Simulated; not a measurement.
A: hypothetical SiGe (wurtzite), a = b = 3.9005 Å, c = 6.4439 Å, α = β = 90.00°, γ = 120.00°
B: MoSi₂ (MoSi2 type, space group I4/mmm), a = 3.1902 Å, b = 3.1902 Å, c = 7.8206 Å, α = 90.00°, β = 90.00°, γ = 90.00°
C: Ca(CdSb)₂ (space group P-3m1), a = b = 4.634 Å, c = 7.490 Å, α = β = 90.00°, γ = 120.00°

Scan: energy over volume and axial ratio (atoms clamped). All come from one method, each on a k mesh of its own. All were relaxed with their symmetry unable to fall. MoSi2 is run without spin polarisation. SiGe was placed on the wurtzite prototype; in this space group it isn't among the measured cells at hand, so it is a hypothetical phase, unless it forms under other conditions. Spin-orbit coupling is left out.

**Question.** Put the candidates in order of modulus against c/a change at fixed volume, (3/4V)·∂²E/∂(ln c/a)² (fitted), lowest first, for PBEsol (plane waves to 420 eV, PAW, scalar-relativistic).

**Answer.** C (34 GPa), A (103 GPa), B (201 GPa)

(Under strain, the slope of the energy per volume gives the stress and its curvature an elastic modulus.)
